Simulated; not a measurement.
With plane-wave PAW HSE06, InN in the rock salt structure (Fm-3m) relaxes to a = 4.638 Å. In has 6 nearest neighbours from 2.32 Å (octahedral); N has 6 nearest neighbours from 2.32 Å (octahedral).

The Kohn–Sham gap is 1.05 eV (indirect). The valence maximum lies at L and the conduction minimum at Γ.

An equation-of-state fit gives a bulk modulus of 192 GPa. Bader charges are In +1.67, N -1.67 e.

This is a known high-pressure phase of the composition, computed here at zero pressure and temperature. Symmetry was held in the HSE06 relaxation; its stability against distortions is not shown here. The hybrid was solved on a coarse mesh, the path and, where they were found, the r²SCAN edge points; its band edges are the extreme levels among these. Spin–orbit coupling is left out wherever it is not named.

Potentials: the later of the program's two PAW sets.
